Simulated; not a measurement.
CdTe:
```xyz
6
Lattice="4.5612 0.0000 0.0000 -2.2806 3.9501 0.0000 0.0000 0.0000 10.4692" Properties=species:S:1:pos:R:3 pbc="T T T"
Cd     2.2823     0.0000     3.4897
Cd    -1.1412     1.9766     6.9795
Cd     1.1394     1.9735     0.0000
Te     2.2814     0.0000     8.7243
Te    -1.1407     1.9757     1.7449
Te     1.1399     1.9744     5.2346
```

Relaxed with r²SCAN. Special points in fractions of this cell's reciprocal vectors: Γ (0.000, 0.000, 0.000); M (0.500, 0.000, 0.000); K (0.333, 0.333, 0.000); A (0.000, 0.000, 0.500); L (0.500, 0.000, 0.500); H (0.333, 0.333, 0.500).

Problem. List the band energies nearest the valence-band maximum at these points for the unnamed program at the r²SCAN with spin–orbit coupling level (PAW).

Solution. In eV from the valence-band maximum; about four levels below and three above (degenerate sets whole), none deeper than 8.9 eV; points with the same levels are listed once.

```
k                    below                above
-  -----------------------  -------------------
Γ  -0.44 -0.44 -0.06 -0.06  0.50 0.50 2.83 2.83
M  -1.38 -1.38 -1.02 -1.02  1.78 1.78 2.06 2.06
K  -1.37 -1.37 -1.18 -1.17       1.30 1.30 2.79
A  -0.53 -0.53 -0.01 -0.01  2.05 2.05 2.06 2.06
L  -1.48 -1.48 -0.99 -0.99  1.48 1.48 2.46 2.46
H  -1.68 -1.68 -0.78 -0.78       2.63 2.63 2.82
```

Space group P6_422. The first step of the workflow began from a Materials Project structure, measured or hypothetical; the Crystallography Open Database copy checked does not list it. It is not the phase usual at ambient conditions (space group No. 216). The cell was relaxed with r²SCAN under the symmetry of its start; its stability against distortions is not shown here. Point labels and valley counts follow the cell and symmetry of the run, lower than the named group.

Potentials: the later of the program's two PAW sets.
